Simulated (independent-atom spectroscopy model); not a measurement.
Calculated: specular X-ray reflectivity by Parratt recursion with Névot-Croce roughness and Henke factors; no beam divergence or background; θ is the grazing angle of incidence, not 2θ. Photon energy 8047.8 eV (λ = 1.5406 Å).

Q: A film of Be lies on Si (density 2.33 g/cm³, roughness 0.72 nm). What thickness, density and surface roughness give this curve?

(θ (°), log₁₀ R): (0.070, 0.00), (0.090, 0.00), (0.110, 0.00), (0.130, 0.00), (0.150, 0.00), (0.170, 0.00), (0.190, -0.08), (0.210, -0.05), (0.230, -0.65), (0.250, -0.92), (0.270, -2.91), (0.290, -1.56), (0.310, -1.56), (0.330, -2.53), (0.350, -2.37), (0.370, -1.97), (0.390, -2.33), (0.410, -3.64), (0.430, -2.52), (0.450, -2.42), (0.470, -2.98), (0.490, -3.59), (0.510, -2.79), (0.530, -2.82), (0.550, -3.53), (0.570, -3.68), (0.590, -3.08), (0.610, -3.17), (0.630, -3.99), (0.650, -3.86), (0.670, -3.35), (0.690, -3.48), (0.710, -4.37), (0.730, -4.08), (0.750, -3.61), (0.770, -3.77), (0.790, -4.71), (0.810, -4.31), (0.830, -3.86), (0.850, -4.03), (0.870, -5.01), (0.890, -4.55), (0.910, -4.11), (0.930, -4.28), (0.950, -5.27), (0.970, -4.79), (0.990, -4.34), (1.010, -4.51), (1.030, -5.51), (1.050, -5.05)

A: The curve was made with thickness 54.1 nm, density 1.72 g/cm³ and roughness 0.86 nm. In a fit the fringe spacing fixes the thickness, the fringe contrast the density (the film is lighter than the substrate, whose critical angle can dominate), and the decay at high angle the roughness. Three successive clear minima on this grid, from 0.87° to 1.03°, give λ/(2Δsin θ) ≈ 55 nm without a refraction correction.
